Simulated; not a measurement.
Input and command of a calculation (plane waves; scalar-relativistic PAW potentials unless the input names others):

```yaml
crystal:
  lattice:
    - [5.2574953744, 0.0, 0.0]
    - [0.0, 5.2574953744, 0.0]
    - [0.0, 0.0, 3.9370416452]
  atoms:
    - { symbol: bi, position: [0.0, 0.0, 0.0] }
    - { symbol: Bi, position: [0.5, 0.5, 0.0] }
    - { symbol: As, position: [0.0, 0.5, 0.3570060143] }
    - { symbol: As, position: [0.5, 0.0, 0.6429939857] }
basis:
  ecutwfc: 420
kpoints:
  mp_grid: { grid: [10, 10, 12] }
hamiltonian:
  xc: pbe
scf:
  occupations: { method: gaussian, width: 0.1 }
  max_iter: 60
output:
  forces: true
  eigenvalues: true
  stress: true
```

```bash
dft run input.yaml --threads 1 --pin off --max-ram 2560MiB --backend cpu --events-out ev --progress --plain --runs-dir out
```

Task: What will the program do with this input?

Result: The program refuses it, because of an unknown element (crystal.atoms[0].symbol: "Bi" → "bi"). With the sound run's settings it is accepted.

Abridged log:
```
Error: YAML parse error: error: line 7 column 17: `bi` is not an element symbol (H … Og, case-exact)
 --> <input>:7:17
  |
5 |     - [0.0, 0.0, 3.9370416452]
6 |   atoms:
7 |     - { symbol: bi, position: [0.0, 0.0, 0.0] }
  |                 ^ `bi` is not an element symbol (H … Og, case-exact)
8 |     - { symbol: Bi, position: [0.5, 0.5, 0.0] }
9 |     - { symbol: As, position: [0.0, 0.5, 0.3570060143] }
  |
```